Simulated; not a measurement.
MgS (zinc blende, F-43m), PBE (plane waves, PAW). The conduction-band minimum lies at Γ, with 1 equivalent valley. Second derivatives d²E/dk² of the lowest band at one valley (eV·Å²), along Cartesian directions:

| direction | d²E/dk² |
|---|---|
| [100] | 29.63 |
| [010] | 29.63 |
| [001] | 29.63 |
| [110] | 29.63 |
| [101] | 29.63 |
| [011] | 29.63 |

Q: Find the principal effective masses, the density-of-states mass and the conductivity mass.

A: Off-diagonal terms follow from H_xy = H[110] − (H_xx + H_yy)/2, and m*/mₑ = 7.620 eV·Å² over each eigenvalue: 0.26, 0.26, 0.26. One valley's DOS mass (m₁m₂m₃)^(1/3) = 0.26, conductivity mass 3/(Σ 1/mᵢ) = 0.26 mₑ.

Q: What effective density of states Nc follows at 300 K for parabolic valleys?

A: Nc = 2.509e19 × 1 × (0.26)^(3/2) ≈ 3.3e18 cm⁻³.

The first step of the workflow began from a Materials Project structure, measured or hypothetical; the Crystallography Open Database copy checked does not list it. COD files the formula under space group No. 225, so this cell is another polymorph or a model. Its standing as an ambient phase is unchecked. The cell was relaxed with PBE under the symmetry of its start; whether a distortion lowers the energy is not shown.

Potentials: the later of the program's two PAW sets.

Edges and masses are those of Kohn–Sham bands, whose gap is no quasiparticle gap.
